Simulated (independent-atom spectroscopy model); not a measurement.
**X-ray reflectivity of SrTiO₃ / GaAs**

Calculated: specular X-ray reflectivity by Parratt recursion with Névot-Croce roughness and Henke factors; no beam divergence or background; θ is the grazing angle of incidence, not 2θ. Photon energy 8047.8 eV; layers from the top.

```
 layer  density (g/cm³)  thickness (nm)  roughness of its top (nm)
SrTiO₃             4.89              14                       0.91
  GaAs             5.32       substrate                       0.63
```

(θ (°), log₁₀ R): (0.100, -0.01), (0.150, -0.02), (0.200, -0.03), (0.250, -0.06), (0.300, -0.15), (0.350, -0.97), (0.400, -1.37), (0.450, -1.71), (0.500, -2.02), (0.550, -2.26), (0.600, -2.46), (0.650, -2.65), (0.700, -2.85), (0.750, -3.06), (0.800, -3.25), (0.850, -3.42), (0.900, -3.56), (0.950, -3.71), (1.000, -3.89), (1.050, -4.08), (1.100, -4.26), (1.150, -4.41), (1.200, -4.54), (1.250, -4.68), (1.300, -4.86), (1.350, -5.06), (1.400, -5.25), (1.450, -5.41), (1.500, -5.53), (1.550, -5.67), (1.600, -5.84), (1.650, -6.07), (1.700, -6.29), (1.750, -6.47), (1.800, -6.58), (1.850, -6.70), (1.900, -6.88), (1.950, -7.13), (2.000, -7.41), (2.050, -7.63)

The reflectivity stays below one half from 0.35° on. Away from its ends the grid shows no minima deeper than 0.02 in log₁₀ R, and log₁₀ R is -7.6 at 2.05°.
